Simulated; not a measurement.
Data:

Relaxed NbAs (NbAs type, space group I4_1md):

```xyz
4
Lattice="-1.7290 1.7290 5.8822 1.7290 -1.7290 5.8822 1.7290 1.7290 -5.8822" Properties=species:S:1:pos:R:3 pbc="T T T"
Nb     0.0000     0.0000    11.7539
Nb     0.0000     1.7290     2.9306
As     0.0000     0.0000     4.9044
As     1.7290     0.0000     1.9633
```

In this cell atom 4 (As, nearest neighbour Nb at 2.624 Å; its periodic images, 3.5 Å or more away, move with it) is moved by s towards the nearest neighbour, unit vector (0.659, 0.000, -0.752); all other atoms and the cell stay fixed.

Computed with r2SCAN (plane waves to 500 eV, PAW, scalar-relativistic). k mesh 15×15×15 (Γ-centred), Fermi-Dirac smearing 0.05 eV. E stands for the smeared free energy. Left out: 2 of 11 points, with atoms too close for the PAW data. With partly filled bands, energies and forces of such displacements shift with the k mesh and the smearing. At this level the bands of NbAs touch or barely overlap. NbAs is run without spin polarisation. NbAs was relaxed with its symmetry unable to fall. Relaxed NbAs has the space group of a phase filed in the COD or a table of measured cells, and wasn't matched to it further. ΔE is measured from the undisplaced structure.

The scan covers s from -0.790 to 0.474 Å in 9 points.

Q: Is this a single well or a double well?

A: A single well with its minimum at or next to zero displacement.

Q: Is the energy the same for displacements of ±0.474 Å, and if not, which side lies higher?

A: Not even: the positive side lies higher at ±0.474 Å. With its periodic images moving along, the atom's site symmetry in this cell is mm2.

Q: What is the energy change at s = 0.474 Å?

A: 1933 meV/cell.

Q: What is the force constant k = d²E/ds² of this move at s = 0?

A: 13.2 eV/Å².

(A displaced cell: forces are minus the slopes of the energy, force constants its curvatures, and phonons follow from these.)
